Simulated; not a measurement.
A run. Input:

Input:
```yaml
crystal:
  lattice:
    - [0.0, 2.8495415021, 2.8495415021]
    - [2.8495415021, 0.0, 2.8495415021]
    - [2.8495415021, 2.8495415021, 0.0]
  atoms:
    - { symbol: Tb, position: [0.5, 0.5, 0.5] }
    - { symbol: P, position: [0.0, 0.0, 0.0] }
kpoints:
  mp_grid: { grid: [12, 12, 12] }
hamiltonian:
  xc: r2scan
  pseudopotentials: { kind: paw }
magnetization: { spin_polarized: true }
scf:
  occupations: { method: gaussian, width: 0.05 }
relax:
  f_tol: 0.01
  max_steps: 60
  cell: { stress_tol: 0.008 }
output: { eigenvalues: true, populations: true }
```

Output (shortened):

```
Tb: projections on atomic orbitals take those of the free atom [Kr 4d10] 4f9 5s2 5p6 5d0 6s2, of charge +0.00 (hamiltonian.pseudopotentials.projection_atoms) …
Pseudopotential: Tb, paw, valence charge 19
Pseudopotential: P, paw, valence charge 5
Functional definition: r2SCAN
Crystal: 2 atoms, lattice volume = 46.276 Å³
Basis set: ecut = 500 eV, 1211 PW (Γ), exchange–correlation on 120×120×120 points (64 copies of the dense FFT grid, shifted against one another)
Bands: 20, of which v1, the nominal top of the filled ones, is band 12 counted from 1 (11 counted from 0)
Symmetry: 48 space group operations
Space group: Fm-3m (ITA 225), of the structure as read, at distance tolerance 3.6e-5 Å
k-points: 72 of 1728
Starting moments: ... on 2 of 2 sites
SCF iter   1: F=—  HF=-10716.072165 eV  |F-HF|=—  |Δ(HF+E_count)|=         —  Δρ=5.12e-2 (↑1.28e-2 ↓5.12e-2)  dr2=1.05e0  dr2_τ=3.98e-3  dr2_m=3.24e-1  M=5.931 μB ∫|m|=5.946 μB  β_m=1.00  ethr=3.10e-3  ⟨swp⟩=6.0  Hψ=14497  notcnv=0
Mixer restart at iter 1: flushing history
preconditioner: auto → Kerker (q_TF=auto, 2.445 Å⁻¹)
spin=Collinear: Kerker preconditioning applied to the charge; magnetization (m = ρ↑ − ρ↓) channel mixes plain (no charge-response kernel on spin).
SCF iter   2: F=—  HF=-10717.322845 eV  |F-HF|=—  |Δ(HF+E_count)|=    1.25e0  Δρ=2.57e-2 (↑1.45e-2 ↓2.57e-2)  dr2=8.04e-1  dr2_τ=2.42e-3  dr2_m=2.56e-2  M=5.955 μB ∫|m|=5.978 μB  β_m=1.00  ethr=3.10e-3  ⟨swp⟩=2.7  Hψ=6741  notcnv=0  defer=187  κ⁻¹=1.0e0(r=1)
SCF iter   3: F=—  HF=-10718.632381 eV  |F-HF|=—  |Δ(HF+E_count)|=    1.31e0  Δρ=1.73e-2 (↑1.37e-2 ↓1.73e-2)  dr2=5.95e-1  dr2_τ=1.22e-3  dr2_m=6.59e-3  M=5.985 μB ∫|m|=6.010 μB  β_m=1.00  ethr=3.10e-3  ⟨swp⟩=3.1  Hψ=5562  notcnv=0  defer=187  κ⁻¹=6.6e-2(r=2)
SCF iter   4: F=—  HF=-10719.681729 eV  |F-HF|=—  |Δ(HF+E_count)|=    1.05e0  Δρ=1.09e-2 (↑1.09e-2 ↓9.74e-3)  dr2=1.64e-1  dr2_τ=1.94e-3  dr2_m=2.47e-2  M=6.011 μB ∫|m|=6.098 μB  β_m=1.00  ethr=2.48e-3  ⟨swp⟩=3.2  Hψ=6632  notcnv=0  defer=259  κ⁻¹=4.1e-2(r=3)
SCF iter   5: F=—  HF=-10719.382545 eV  |F-HF|=—  |Δ(HF+E_count)|=         —  Δρ=7.94e-3 (↑5.74e-3 ↓7.94e-3)  dr2=3.67e-2  dr2_τ=1.21e-3  dr2_m=6.10e-3  M=6.017 μB ∫|m|=6.172 μB  β_m=1.00  ethr=6.85e-4  ⟨swp⟩=3.3  Hψ=6941  notcnv=0  defer=274
Mixer restart at iter 5: flushing history
SCF iter   6: F=—  HF=-10719.529987 eV  |F-HF|=—  |Δ(HF+E_count)|=   1.47e-1  Δρ=4.92e-3 (↑4.08e-3 ↓4.92e-3)  dr2=1.75e-2  dr2_τ=6.91e-4  dr2_m=1.72e-4  M=6.014 μB ∫|m|=6.169 μB  β_m=1.00  ethr=1.53e-4  ⟨swp⟩=3.2  Hψ=6348  notcnv=0  defer=295  κ⁻¹=1.0e0(r=1)
SCF iter   7: F=—  HF=-10719.670689 eV  |F-HF|=—  |Δ(HF+E_count)|=   1.41e-1  Δρ=3.60e-3 (↑2.78e-3 ↓3.60e-3)  dr2=1.01e-2  dr2_τ=3.13e-4  dr2_m=1.44e-4  M=6.007 μB ∫|m|=6.160 μB  β_m=1.00  ethr=7.29e-5  ⟨swp⟩=2.5  Hψ=4732  notcnv=0  defer=295  κ⁻¹=9.6e-2(r=2)
SCF iter   8: F=—  HF=-10719.709001 eV  |F-HF|=—  |Δ(HF+E_count)|=   3.83e-2  Δρ=3.18e-3 (↑2.32e-3 ↓3.18e-3)  dr2=9.38e-3  dr2_τ=1.64e-4  dr2_m=1.10e-4  M=6.001 μB ∫|m|=6.155 μB  β_m=1.00  ethr=4.21e-5  ⟨swp⟩=1.5  Hψ=3358  notcnv=0  defer=295  κ⁻¹=3.8e-3(r=3)
Mixer restart at iter 13: flushing history
Mixer restart at iter 14: flushing history
Mixer restart at iter 15: flushing history
SCF iter  23: F=-10719.774295 eV  HF=-10719.774295 eV  |F-HF|=2.10e-8  |Δ(HF+E_count)|=   1.84e-7  Δρ=4.46e-6 (↑3.12e-6 ↓4.46e-6)  dr2=3.09e-8  dr2_τ=4.23e-10  dr2_m=1.70e-9  M=5.996 μB ∫|m|=6.134 μB  ethr=3.96e-11  ⟨swp⟩=7.7  Hψ=13372  notcnv=0
SCF 1 converged in 23 iterations: F = -10719.774295 eV  dr2 = 3.09e-8
relax step   1: F+E_penalty+E_count = -10719.77429515 eV  Δ(F+E_penalty+E_count) = +0.000e0 eV  max|allowed force component| = 0.0 eV/Å  Δτ_max = 0.0000 Å  P = +0.000 GPa  Ω = 46.276 Å³  (23 SCF iters, dr2 threshold 1.00e-7 eV, accepted)
Crystal: 2 atoms, lattice volume = 46.276 Å³
Starting moments: ... on 2 of 2 sites; this step starts from the density that it was given
iter 1 solved again at ethr=3.16e-8 eV; its pass at ethr=3.10e-3 eV (dr2=7.57e-6 eV) is discarded
SCF iter   1: F=—  HF=-10719.774295 eV  |F-HF|=—  |Δ(HF+E_count)|=         —  Δρ=5.43e-6 (↑4.78e-6 ↓5.43e-6)  dr2=1.87e-8  dr2_τ=1.78e-9  dr2_m=3.10e-9  M=5.996 μB ∫|m|=6.133 μB  β_m=1.00  ethr=3.16e-8  ⟨swp⟩=4.8  Hψ=25046  notcnv=0
preconditioner: auto → none
SCF iter   2: F=—  HF=-10719.774295 eV  |F-HF|=—  |Δ(HF+E_count)|=   4.09e-7  Δρ=2.39e-6 (↑1.61e-6 ↓2.39e-6)  dr2=2.76e-9  dr2_τ=4.53e-10  dr2_m=7.81e-10  M=5.996 μB ∫|m|=6.133 μB  β_m=1.00  ethr=7.81e-11  ⟨swp⟩=4.5  Hψ=6319  notcnv=0  κ⁻¹=1.0e0(r=1)
SCF iter   3: F=—  HF=-10719.774295 eV  |F-HF|=—  |Δ(HF+E_count)|=   1.30e-8  Δρ=1.78e-6 (↑9.05e-7 ↓1.78e-6)  dr2=1.47e-9  dr2_τ=3.39e-11  dr2_m=2.04e-10  M=5.996 μB ∫|m|=6.133 μB  β_m=1.00  ethr=1.15e-11  ⟨swp⟩=2.0  Hψ=4326  notcnv=0  κ⁻¹=1.9e-2(r=2)
SCF iter   4: F=—  HF=-10719.774295 eV  |F-HF|=—  |Δ(HF+E_count)|=   4.02e-9  Δρ=1.64e-6 (↑8.52e-7 ↓1.64e-6)  dr2=1.38e-9  dr2_τ=2.76e-11  dr2_m=1.50e-10  M=5.996 μB ∫|m|=6.133 μB  β_m=1.00  ethr=6.10e-12  ⟨swp⟩=1.0  Hψ=2880  notcnv=0  κ⁻¹=8.4e-5(r=3)
SCF iter   5: F=—  HF=-10719.774295 eV  |F-HF|=—  |Δ(HF+E_count)|=   2.40e-8  Δρ=7.75e-7 (↑4.31e-7 ↓7.75e-7)  dr2=4.14e-10  dr2_τ=4.93e-12  dr2_m=3.19e-11  M=5.996 μB ∫|m|=6.133 μB  β_m=1.00  ethr=5.73e-12  ⟨swp⟩=2.6  Hψ=4450  notcnv=0  κ⁻¹=2.9e-5(r=4)
SCF iter   6: F=—  HF=-10719.774295 eV  |F-HF|=—  |Δ(HF+E_count)|=   7.50e-9  Δρ=2.04e-7 (↑1.49e-7 ↓2.04e-7)  dr2=3.77e-11  dr2_τ=5.37e-13  dr2_m=2.37e-12  M=5.996 μB ∫|m|=6.133 μB  β_m=1.00  ethr=1.72e-12  ⟨swp⟩=2.8  Hψ=4722  notcnv=0  κ⁻¹=2.5e-5(r=5)
SCF iter   7: F=—  HF=-10719.774295 eV  |F-HF|=—  |Δ(HF+E_count)|=  2.53e-10  Δρ=1.39e-7 (↑9.60e-8 ↓1.39e-7)  dr2=1.01e-11  dr2_τ=3.03e-13  dr2_m=1.83e-12  M=5.996 μB ∫|m|=6.133 μB  β_m=1.00  ethr=1.57e-13 (applied; sched 1.00e-12)  ⟨swp⟩=3.1  Hψ=5119  notcnv=0  κ⁻¹=2.0e-5(r=6)
SCF iter   8: F=—  HF=-10719.774295 eV  |F-HF|=—  |Δ(HF+E_count)|=  1.31e-10  Δρ=7.80e-8 (↑5.03e-8 ↓7.80e-8)  dr2=2.42e-12  dr2_τ=6.37e-14  dr2_m=6.46e-13  M=5.996 μB ∫|m|=6.133 μB  β_m=1.00  ethr=4.20e-14 (applied; sched 1.00e-12)  ⟨swp⟩=2.2  Hψ=4772  notcnv=0  κ⁻¹=8.0e-6(r=7)
SCF iter  11: F=-10719.774295 eV  HF=-10719.774295 eV  |F-HF|=3.64e-12  |Δ(HF+E_count)|=  1.82e-12  Δρ=1.34e-8 (↑2.61e-9 ↓1.34e-8)  dr2=1.10e-13  dr2_τ=2.41e-16  dr2_m=1.40e-14  M=5.996 μB ∫|m|=6.133 μB  ethr=1.00e-12  ⟨swp⟩=3.9  Hψ=11238  notcnv=0
SCF 2 converged in 11 iterations: F = -10719.774295 eV  dr2 = 1.10e-13
relax step   2: F+E_penalty+E_count = -10719.77429517 eV  Δ(F+E_penalty+E_count) = -1.668e-8 eV  max|allowed force component| = 0.0 eV/Å  Δτ_max = 0.0000 Å  P =  0.000 GPa  Ω = 46.276 Å³  stress off target by 1.11e-4 GPa  SCF on the basis re-selected at this …
basis re-selected at this cell: Δ(F+E_penalty+E_count) = -1.668e-8 eV, ΔP =  0.000 GPa vs the last step
the relaxation is at rest under the 48 symmetry operations that the run kept from its start: a minimum is not shown …
the relaxation's final electronic state is not compared with the one that a single-point calculation of its input finds at the relaxed geometry …
SCF converged after 11 iterations
Stability not checked (another_mixer)
Magnetization: 5.9961 μB (14.9980 up, 9.0020 down)
Absolute magnetization: 6.1335 μB (∫|ρ↑−ρ↓|, with the PAW one-centre terms)
Spin contamination: 0.0278 ħ² per cell (⟨S²⟩ above its minimum at these occupations)
Per-site moments (μB) at R_I (Å): [(5.980270233129128, 1.1754358696162501), (-0.06596270164493874, 1.1754358696162501)]
Free energy (F): -10719.774295 eV
Harris-Foulkes:  -10719.774295 eV  (|F-HF|=3.64e-12)
Internal energy: -10719.774180 eV  (E = F + TS)
E sigma→0 (E₀):  -10719.774238 eV
Entropy (-TS):   -0.000115 eV (-0.058 meV/atom)
Fermi energy:    11.142242 eV
--- Per-component energies (eV) ---
  E_band       = -27.555350
  E_kinetic    = 425.415168
  E_local      = -2996.144329  (includes V_loc(G=0)·N_el)
  E_nonlocal   = 688.675800
  E_hartree    = 1209.092306
  E_xc         = -241.350941
  E_vxc        = -294.239927  (∫ρ·V_xc dr)
  E_paw        = -7308.431760  (= ΣΔE_a)
  E_vpaw       = -284.887628  (= ΣTr[D̂ρ^β])
  E_aug_tail   = -0.000001  (compensation charges beyond the density's cutoff)
  E_vtau       = 15.440932  (kinetic-family band-sum trace: ∫τ·v_τ [+ j·A + Jᵃ·Aᵃ] dr)
  E_ewald      = -2497.358407
  E_core_change = 0.327984  (= ΣΔE_core)
  E_smearing   = -0.000115  (= −TS)
  E_closure    = 0.000000  (closes the sum)
  Σ components = -10719.774295   (vs F -10719.774295, Δ=0.00e0)
  [band-id]    e_kinetic+e_local+e_nonlocal+2·e_hartree+e_vxc+e_vpaw+e_augmentation_tail+e_vtau = -27.555373   (vs E_band -27.555350, Δ=-2.30e-5)
--- Forces (eV/Å), atoms counted from 1 ---
  atom   1  Tb     0.00000000     0.00000000     0.00000000
  atom   2  P      0.00000000     0.00000000     0.00000000
  max |Σ_I F_I| component: 0.0 eV/Å
--- Stress (GPa, compression-positive) ---
       -0.000111       0.000000       0.000000
        0.000000      -0.000111       0.000000
        0.000000       0.000000      -0.000111
  P = ⅓ Tr σ = -0.0001 GPa (-0.001 kbar)
--- Band table (eV; the first three rows and the last of 144) ---
  k-point 0 ↑: bands = ["-36.6394", "-12.4234", "-12.4234", "-12.4234", "0.1958", "5.9844", "5.9844", "5.9844", "6.1203", "6.1203", "6.1203", "7.2995", "11.6217", "11.6217", "11.6217", "12.6708", "12.6708", "12.6708", "13.2286", "13.2286"]
  k-point 1 ↑: bands = ["-36.6386", "-12.4424", "-12.4251", "-12.4251", "0.2887", "5.9830", "5.9893", "5.9893", "6.1169", "6.1169", "6.1204", "7.3016", "10.9429", "11.1136", "11.1136", "12.8391", "12.8391", "12.9915", "13.8312", "13.8312"]
  k-point 2 ↑: bands = ["-36.6363", "-12.4938", "-12.4298", "-12.4298", "0.5535", "5.9803", "6.0035", "6.0035", "6.1079", "6.1079", "6.1208", "7.3075", "9.8084", "10.3527", "10.3527", "13.2078", "13.2078", "13.3254", "14.9981", "14.9981"]
  k-point 71 ↓: bands = ["-33.4330", "-10.4054", "-10.4054", "-10.3347", "1.5742", "8.7062", "9.0075", "9.0075", "10.8891", "12.1180", "12.1180", "12.2013", "13.0521", "13.0521", "13.2957", "14.9429", "14.9429", "16.1223", "17.4943", "17.6005"]
--- Relaxed structure (1 steps of the walk, 1 accepted, 1 SCFs on fresh bases) ---
  F+E_penalty+E_count = -10719.77429517 eV   max|allowed force component| = 0.0 eV/Å   (the final SCF, on the basis selected at the relaxed cell)
  cell:  # Å, volume = 46.2759 Å³
    - [0.0, 2.8495415021, 2.8495415021]
    - [2.8495415021, 0.0, 2.8495415021]
    - [2.8495415021, 2.8495415021, 0.0]
  atoms:
    - { symbol: Tb, position: [0.5, 0.5, 0.5] }
    - { symbol: P, position: [0.0, 0.0, 0.0] }
--- Löwdin populations: 2 sites ---
  site symbol       q [e]    m [muB]
     0     Tb     18.7696     6.0051
     1      P      5.1588    -0.0537
  spilling = 0.002982 (of n_electrons = 24.000000)
```

Cost: about 40 core-seconds (a rough figure) on shared cores.

The first step of the workflow began from a Materials Project structure, measured or hypothetical; the Crystallography Open Database files this formula in space group No. 225, but the cells were not matched. Whether it is the stable phase at ambient conditions was not checked. The r²SCAN relaxation kept the symmetry of its start; its stability against distortions is not shown here. The run shown started spin-polarised, from site moments left out of the input above, and ended ferromagnetic; the last run of the workflow is ferromagnetic, chosen from 3 collinear starts compared on coarse meshes (ties went to the first, and starts can fall back to one state), not a proven ground state. Caveat: open 4f shells can settle in a state that is not the lowest. No Hubbard U is applied. Spin–orbit coupling is left out wherever it is not named.

Potentials: the later of the program's two PAW sets.

The program is a plane-wave DFT code.
